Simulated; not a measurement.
**NaFeO2-type KAcSe2**

The computed numbers are results of PBEsol, scalar-relativistic (no spin polarisation) in a plane-wave PAW code at 600 eV, Γ-centred 6×6×6 mesh, 0.05 eV Gaussian smearing; PAW files: the program's generated set soft_2.

```cif
data_structure
_symmetry_space_group_name_H-M 'P 1'
_symmetry_Int_Tables_number 1
_cell_length_a 8.0058
_cell_length_b 8.0058
_cell_length_c 8.0058
_cell_angle_alpha 32.814
_cell_angle_beta 32.814
_cell_angle_gamma 32.814
_cell_volume 134.06
loop_
_atom_site_label
_atom_site_type_symbol
_atom_site_fract_x
_atom_site_fract_y
_atom_site_fract_z
_atom_site_occupancy
K1 K 0.50000 0.50000 0.50000 1
Ac1 Ac 0.00000 0.00000 0.00000 1
Se1 Se 0.26010 0.26010 0.26010 1
Se2 Se 0.73990 0.73990 0.73990 1
```

The start was a prototype's sites filled with these elements, not a measured cell.

Task: Which orbitals make up the states within about 0.6 eV of each band edge?

Result: Valence edge: Se 4p 87 %. Conduction edge: Ac 6d 78 %, Se 4p 11 %. Shares are among the projected shells; the gap is 2.38 eV.

Density of states (tetrahedra, averaged over 0.3 eV; states/eV per cell of 4 atoms; energy in eV from the Fermi level; projections on Löwdin-orthogonalised atomic orbitals, summed over sites):

```tsv
E	total	Se 4p	Ac 6d	Ac 5f	K 4s	Ac 7s
-3.70	0.0	0.0	0.0	0.0	0.0	0.0
-3.40	1.7	1.1	0.3	0.0	0.0	0.2
-3.10	5.0	3.3	0.7	0.1	0.1	0.6
-2.80	1.5	1.0	0.2	0.0	0.1	0.0
-2.50	6.4	4.6	1.3	0.1	0.2	0.1
-2.20	7.1	5.4	1.3	0.1	0.0	0.0
-1.90	6.3	5.1	0.7	0.2	0.1	0.0
-1.60	7.6	6.5	0.4	0.4	0.0	0.0
-1.30	4.4	3.9	0.1	0.3	0.0	0.0
-1.00	0.0	0.0	0.0	0.0	0.0	0.0
-0.70	0.0	0.0	0.0	0.0	0.0	0.0
-0.40	0.0	0.0	0.0	0.0	0.0	0.0
-0.10	0.0	0.0	0.0	0.0	0.0	0.0
0.20	0.0	0.0	0.0	0.0	0.0	0.0
0.50	0.0	0.0	0.0	0.0	0.0	0.0
0.80	0.0	0.0	0.0	0.0	0.0	0.0
1.10	0.0	0.0	0.0	0.0	0.0	0.0
1.40	0.6	0.1	0.5	0.0	0.0	0.0
1.70	1.7	0.2	1.2	0.1	0.0	0.1
2.00	2.7	0.2	1.8	0.2	0.1	0.1
2.30	1.8	0.2	1.2	0.2	0.0	0.1
2.60	2.5	0.2	1.5	0.2	0.1	0.2
2.90	3.1	0.3	1.8	0.5	0.2	0.1
3.20	3.2	0.2	1.4	0.6	0.3	0.1
3.50	3.0	0.2	1.2	0.6	0.4	0.1
3.80	4.4	0.3	1.7	1.0	0.4	0.1
4.10	4.2	0.3	1.2	1.2	0.3	0.3
```

Formal charges K⁺, Ac³⁺, Se²⁻ balance and leave closed shells on every ion, so a band insulator is expected, and the gap is 2.38 eV.

Crossing the gap moves an electron from the anion's filled p shell to the metal's empty orbitals, as in polar semiconductors.

Kohn–Sham gaps of semilocal functionals lie under measured ones, often by a third or more. For elements this heavy, spin–orbit coupling would shift levels and gaps; it isn't included here.

Timing: the PBEsol single point behind this (4 atoms in its input) needed 25 s on 4 threads of Arm Neoverse V1, with a peak memory of 1.2 GiB. The command was `dft run input.yaml --threads 4 --pin off --max-ram 4096MiB --backend cpu --events-out ev --progress --plain --runs-dir out`. The host was shared with other jobs. The program was a development build.
